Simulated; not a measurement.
A starting guess for GaNi3N:

```
CELL_PARAMETERS angstrom
      3.68468     0.00000     0.00000
      0.00000     3.68468     0.00000
      0.00000     0.00000     3.68468
ATOMIC_POSITIONS crystal
  Ga 0.00000 0.00000 0.00000
  N  0.50000 0.50000 0.50000
  Ni 0.00000 0.50000 0.50000
  Ni 0.50000 0.50000 0.00000
  Ni 0.50000 0.00000 0.50000
```

Spin-polarised; directions of the starting spins, atom by atom: 0 0 ↑ ↑ ↑.

What pressure does the unnamed program at the PBE level (PAW) find here?

18.8 GPa.

Cell and atoms are relaxed under the start's symmetry. What changes?

The volume grows by 8.4 % and the energy changes by -45 meV/atom; space group Pm-3m. Structure at the end of this first relaxation, on a coarse k-mesh:
```
CELL_PARAMETERS angstrom
      3.78454     0.00000     0.00000
      0.00000     3.78454     0.00000
      0.00000     0.00000     3.78454
ATOMIC_POSITIONS crystal
  Ga 0.00000 0.00000 0.00000
  N  0.50000 0.50000 0.50000
  Ni 0.00000 0.50000 0.50000
  Ni 0.50000 0.50000 0.00000
  Ni 0.50000 0.00000 0.50000
```

The cell is a constructed one: a structure type filled with these elements; neither database checked (COD, Materials Project) lists it. Its standing as an ambient phase is unchecked. Symmetry was held in the PBE relaxation; whether a distortion lowers the energy is not shown. The workflow began spin-polarised and lost its moments.

Potentials: the later of the program's two PAW sets.
